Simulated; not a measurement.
Molecular dynamics on a 2×2×2 supercell (24 atoms) of HgF₂ (Fm-3m), relaxed with r2SCAN+rVV10. Forces come from PBE: constant energy and volume (NVE), velocities drawn at 600 K, steps of 3 fs. Computed, non-magnetic; the trajectory is short and the cell small, so nothing here is a converged average.

```yaml
crystal:
  lattice:
    - [0.0, 5.5201906163, 5.5201906163]
    - [5.5201906163, 0.0, 5.5201906163]
    - [5.5201906163, 5.5201906163, 0.0]
  atoms:
    - { symbol: Hg, position: [0.0, 0.0, 0.0] }
    - { symbol: F, position: [0.125, 0.125, 0.125] }
    - { symbol: F, position: [0.375, 0.375, 0.375] }
    - { symbol: Hg, position: [0.0, 0.0, 0.5] }
    - { symbol: F, position: [0.125, 0.125, 0.625] }
    - { symbol: F, position: [0.375, 0.375, 0.875] }
    - { symbol: Hg, position: [0.0, 0.5, 0.0] }
    - { symbol: F, position: [0.125, 0.625, 0.125] }
    - { symbol: F, position: [0.375, 0.875, 0.375] }
    - { symbol: Hg, position: [0.0, 0.5, 0.5] }
    - { symbol: F, position: [0.125, 0.625, 0.625] }
    - { symbol: F, position: [0.375, 0.875, 0.875] }
    - { symbol: Hg, position: [0.5, 0.0, 0.0] }
    - { symbol: F, position: [0.625, 0.125, 0.125] }
    - { symbol: F, position: [0.875, 0.375, 0.375] }
    - { symbol: Hg, position: [0.5, 0.0, 0.5] }
    - { symbol: F, position: [0.625, 0.125, 0.625] }
    - { symbol: F, position: [0.875, 0.375, 0.875] }
    - { symbol: Hg, position: [0.5, 0.5, 0.0] }
    - { symbol: F, position: [0.625, 0.625, 0.125] }
    - { symbol: F, position: [0.875, 0.875, 0.375] }
    - { symbol: Hg, position: [0.5, 0.5, 0.5] }
    - { symbol: F, position: [0.625, 0.625, 0.625] }
    - { symbol: F, position: [0.875, 0.875, 0.875] }
kpoints:
  mp_grid: { grid: [2, 2, 2] }
hamiltonian:
  xc: pbe
scf:
  occupations: { method: fermi_dirac, width: 0.052 }
md:
  ensemble: nve
  temperature: 600
  timestep: 3.0
  n_steps: 20
  initial_velocities: maxwell_boltzmann
  seed: 4554
```

Run as `dft run input.yaml --threads 4 --pin off --max-ram 3686MiB --backend cpu --events-out ev --progress --plain --runs-dir out`. It took 2.4 min on 4 threads of Arm Neoverse V1 (shared host), load about 0.9 per core; peak host memory 1.6 GiB.

| step | t (fs) | T (K) | free energy F from step 0 (meV/atom) | kinetic energy (meV/atom) | largest force (eV/Å) |
| --- | --- | --- | --- | --- | --- |
| 0 | 0 | 600 | 0.0 | 74.3 | 0.00 |
| 1 | 3 | 592 | 1.0 | 73.3 | 0.21 |
| 2 | 6 | 569 | 3.9 | 70.4 | 0.42 |
| 3 | 9 | 531 | 8.5 | 65.8 | 0.62 |
| 4 | 12 | 484 | 14.5 | 59.9 | 0.83 |
| 5 | 15 | 429 | 21.3 | 53.1 | 1.02 |
| 6 | 18 | 372 | 28.4 | 46.1 | 1.19 |
| 7 | 21 | 317 | 35.2 | 39.3 | 1.34 |
| 8 | 24 | 270 | 41.1 | 33.4 | 1.44 |
| 9 | 27 | 233 | 45.7 | 28.8 | 1.51 |
| 10 | 30 | 208 | 48.8 | 25.8 | 1.52 |
| 11 | 33 | 196 | 50.3 | 24.2 | 1.48 |
| 12 | 36 | 195 | 50.4 | 24.1 | 1.40 |
| 13 | 39 | 203 | 49.3 | 25.2 | 1.29 |
| 14 | 42 | 218 | 47.5 | 27.0 | 1.31 |
| 15 | 45 | 236 | 45.2 | 29.2 | 1.37 |
| 16 | 48 | 255 | 42.9 | 31.5 | 1.43 |
| 17 | 51 | 273 | 40.6 | 33.8 | 1.46 |
| 18 | 54 | 289 | 38.7 | 35.8 | 1.48 |
| 19 | 57 | 302 | 37.0 | 37.4 | 1.49 |
| 20 | 60 | 311 | 35.8 | 38.6 | 1.47 |

The temperature starts at 600 K, is lowest at step 12 (195 K, 36 fs) and ends at 311 K. The atoms start on their lattice sites with kinetic energy alone, so much of it first passes into potential energy. The conserved energy stays within 0.22 meV an atom. 

Positions (Å) and forces (eV/Å) at step 20:
```
Hg  -0.011   0.149  -0.023    -0.088  -1.001  -0.016
F    1.519   1.234   1.348    -0.097   0.095   0.256
F    4.058   4.058   4.057    -0.030   0.290  -0.094
Hg   2.796   2.699   0.033     0.461   0.337   0.449
F    4.069   4.164   1.324    -0.029  -0.198   0.351
F    6.887   7.295   4.164     0.041  -0.996  -0.021
Hg   2.767  -0.016   2.798     0.571  -0.168  -0.333
F    4.129   1.446   4.125    -0.149  -0.211  -0.055
F    6.748   4.046   6.777     0.440  -0.154   0.200
Hg   5.613   2.749   2.887    -0.910   0.311  -1.107
F    6.836   4.400   4.074     0.137  -0.149  -0.095
F    9.811   6.820   6.873    -0.568   0.353   0.325
Hg   0.005   2.657   2.736    -0.856   0.634  -0.376
F    1.029   4.376   4.054     0.541   0.098  -0.118
F    4.152   6.784   6.944     0.202   0.082   0.085
Hg   2.676   5.445   2.730     0.292  -0.127  -0.219
F    4.111   6.694   4.161     0.139   0.267  -0.197
F    6.804   9.432   6.861     0.074   0.522   0.068
Hg   2.721   2.856   5.466     0.387   0.131   0.720
F    4.166   4.010   6.828    -0.329   0.072   0.295
F    6.988   7.101   9.663     0.134  -0.492   0.098
Hg   5.571   5.549   5.490    -0.672   0.193   0.419
F    6.910   6.792   6.934     0.261   0.000  -0.003
F    9.506   9.597   9.757     0.047   0.110  -0.632
```
